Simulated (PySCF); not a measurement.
**H3S+ (SMILES [SH3+]): properties at several levels of theory**

**Molecular properties.** Highest occupied level: -17.94 eV (B3LYP/def2-TZVPD, PySCF) [1]. Highest occupied level: -19.60 eV (CAM-B3LYP/def2-TZVPD, PySCF) [1]. Highest occupied level: -16.82 eV (PBE/def2-TZVPD, PySCF) [1]. Highest occupied level: -20.68 eV (ωB97X/def2-TZVPD, PySCF) [1]. Mean static polarisability: 17.8 bohr³ (B3LYP/def2-TZVPD, PySCF) [1]. Mean static polarisability: 17.8 bohr³ (CAM-B3LYP/def2-TZVPD, PySCF) [1]. Mean static polarisability: 17.9 bohr³ (PBE/def2-TZVPD, PySCF) [1]. Mean static polarisability: 17.6 bohr³ (ωB97X/def2-TZVPD, PySCF) [1]. Orbital gap: 10.51 eV (B3LYP/def2-TZVPD, PySCF) [1]. Orbital gap: 13.66 eV (CAM-B3LYP/def2-TZVPD, PySCF) [1]. Orbital gap: 8.58 eV (PBE/def2-TZVPD, PySCF) [1]. Orbital gap: 15.92 eV (ωB97X/def2-TZVPD, PySCF) [1].

[1] gas phase, geometry B3LYP-D3(BJ)/def2-TZVPD.

Read each number with its level of theory.
